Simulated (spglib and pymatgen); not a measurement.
Space group Fm-3m (No. 225); a = 6.240 Å, b = 6.240 Å, c = 6.240 Å, α = 90.00°, β = 90.00°, γ = 90.00°

```json
[
 {"atom": "In", "site": "4a", "symmetry": "m-3m", "x": "0.0000", "y": "0.0000", "z": "0.0000"},
 {"atom": "Te", "site": "4b", "symmetry": "m-3m", "x": "0.5000", "y": "0.5000", "z": "0.5000"}
]
```

Q: List all atoms of the conventional cell.

A: 8 atoms, in fractional coordinates:

```json
[
 {"atom": "In", "x": "0.0000", "y": "0.0000", "z": "0.0000"},
 {"atom": "In", "x": "0.0000", "y": "0.5000", "z": "0.5000"},
 {"atom": "In", "x": "0.5000", "y": "0.0000", "z": "0.5000"},
 {"atom": "In", "x": "0.5000", "y": "0.5000", "z": "0.0000"},
 {"atom": "Te", "x": "0.0000", "y": "0.0000", "z": "0.5000"},
 {"atom": "Te", "x": "0.0000", "y": "0.5000", "z": "0.0000"},
 {"atom": "Te", "x": "0.5000", "y": "0.0000", "z": "0.0000"},
 {"atom": "Te", "x": "0.5000", "y": "0.5000", "z": "0.5000"}
]
```

Structure: Materials Project mp-2597, relaxed with DFT. (spglib and pymatgen; tolerance 0.01 Å.)
